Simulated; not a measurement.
BiTe — coordination and 209Bi quadrupole coupling

Cell: a COD entry, its atoms then relaxed with PBE in this cell.

```cif
data_BiTe
_symmetry_space_group_name_H-M 'P-3m1'
_symmetry_Int_Tables_number 164
_cell_length_a 4.4220
_cell_length_b 4.4220
_cell_length_c 24.0500
_cell_angle_alpha 90.000
_cell_angle_beta 90.000
_cell_angle_gamma 120.000
loop_
_atom_site_label
_atom_site_type_symbol
_atom_site_symmetry_multiplicity
_atom_site_Wyckoff_symbol
_atom_site_fract_x
_atom_site_fract_y
_atom_site_fract_z
Bi1 Bi 2 c 0.0000 0.0000 0.1248
Bi3 Bi 2 d 0.3333 0.6667 0.2916
Bi5 Bi 2 d 0.6667 0.3333 0.4650
Te7 Te 2 d 0.3333 0.6667 0.0536
Te9 Te 2 d 0.6667 0.3333 0.2087
Te11 Te 2 c 0.0000 0.0000 0.3636
```

One atom of each set is listed.

Computed with an electronic-structure code: DFT, LDA, plane waves and PAW, scalar-relativistic, 420 eV cutoff, Γ-centred 11×11×2 k-points, Fermi–Dirac smearing 0.05 eV.

Q(209Bi) = -516.0 mb.

(1) Order the Bi environments from the weakest to the strongest quadrupole coupling.
A. Bi1: 6 Te at 3.07–3.25 Å
B. Bi3: 6 Te at 3.08–3.24 Å
C. Bi5: 3 Bi at 3.06 Å, 3 Te at 3.53 Å

## Answers

(1) A (10.9 MHz, η = 0.00), B (33.0 MHz, η = 0.00), C (85.0 MHz, η = 0.00).

An axis of threefold or higher order runs through Bi1, Bi3 and Bi5, so V_zz lies along it and η is zero.

Spin–orbit coupling is left out, which by the program's warning shifts gradients at and beside heavy atoms such as Bi by some per cent, and by up to a factor of two. Newer work puts Q(²⁰⁹Bi) near −420 mb, which would lower these couplings by about a fifth. With a gap of 0.16 eV under a smearing of 0.05 eV the band edges are partly filled, so small gradients can hang on the smearing and the k-mesh.

Cost: the run behind this (12 atoms in its input) needed 41 s of wall time on 4 threads of Intel Xeon Platinum 8259CL (Skylake/Cascade Lake), with a peak memory of 1.9 GiB. The command was `dft run input.yaml --threads 4 --pin off --max-ram 8192MiB --backend cpu --events-out ev --progress --plain --runs-dir out`. The host was shared, and the program was a development build.
